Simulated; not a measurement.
The relaxed structure here is a generated cell of Si2W: the first start was made by placing the elements on the sites of a structure type, and the end was not matched to a known phase here, so it may be hypothetical. Known forms of Si2W include space group No. 139.

A relaxed structure of Si2W. Space group P4/nmm (No. 129). Method: PBE (plane waves to 420 eV, PAW, scalar-relativistic).

Space group P4/nmm, origin choice 1 (No. 129); a = 3.377 Å, b = 3.377 Å, c = 7.635 Å, α = 90.00°, β = 90.00°, γ = 90.00°

```json
[
 {"atom": "Si", "site": "2a", "symmetry": "-4m2", "x": "0.0000", "y": "0.0000", "z": "0.0000"},
 {"atom": "Si", "site": "2c", "symmetry": "4mm", "x": "0.5000", "y": "0.0000", "z": "0.4028"},
 {"atom": "W", "site": "2c", "symmetry": "4mm", "x": "0.0000", "y": "0.5000", "z": "0.2525"}
]
```

For Si2W, the volume per atom comes out as 14.51 Å³. The band gap is zero (metallic), the density of states at the Fermi level is about 0.12 states/eV/atom (0.05 eV Fermi–Dirac broadening, 14×14×6 k-mesh) and the shortest distances comes out as Si–Si 2.39 Å; Si–W 2.56 Å; W–W 3.38 Å. The k-mesh is 14×14×6.

Band energies at high-symmetry points (eV from the Fermi level; labels of this space group; no spin-orbit coupling), from −5 eV up to 1.7 eV:

| point | energies |
|---|---|
| Γ | -4.86 -4.16 -3.97 -3.97 -3.71 -3.31 -1.64 -1.19 -1.19 -0.73 -0.73 0.55 0.83 |
| X | -2.86 -2.86 -2.25 -2.25 -2.15 -2.15 -1.64 -1.64 |
| M | -3.66 -3.66 -3.35 -3.35 -1.52 -1.52 |
| Z | -4.02 -3.82 -3.82 -3.54 -2.96 -2.20 -2.20 -0.86 0.66 0.71 1.39 1.39 |
| R | -3.32 -3.32 -2.52 -2.52 -2.46 -2.46 -1.08 -1.08 |
| A | -2.88 -2.88 -2.26 -2.26 -1.82 -1.82 1.20 1.20 |

No spin polarisation in the result.

The run could not lose the symmetry of its start; a randomly shaken copy of 12 atoms returns to this structure.
